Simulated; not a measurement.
TiPbO$_{3}$ (cubic perovskite, space group No. 221), PBE (plane waves, PAW), all energies at zero smearing, with the estimated change up to a 700 eV cutoff added, with one set of potentials and settings (totals compare only within such a set). Cell of 5 atoms (1 Pb, 1 Ti, 3 O): -16112.359 eV.

| element | reference phase | E (eV/atom) |
|---|---|---|
| Pb | Fm-3m, 1 atoms in the cell | -11906.4191 |
| Ti | P6/mmm, 3 atoms in the cell | -2499.6739 |
| O | C2/m, 4 atoms in the cell, spin-polarised | -565.0000 |

Formation energy per atom, worked out: (-16112.359 − 1×(-11906.4191) − 1×(-2499.6739) − 3×(-565.0000))/5 = -2.253 eV/atom (-217 kJ per mol of atoms), at 0 K, without zero-point energy or fitted corrections.

Space group Pm-3m (cubic perovskite). This is a known high-temperature phase of the composition, computed here at zero pressure and temperature. The cell was relaxed with PBE under the symmetry of its start; its stability against distortions is not shown here. No spin polarisation was allowed. The references are the lowest solids computed at this level, not always the standard phases (solids in place of the gases). Scalar-relativistic: spin–orbit coupling is off unless named, which matters more the heavier the elements.

Potentials: the later of the program's two PAW sets.
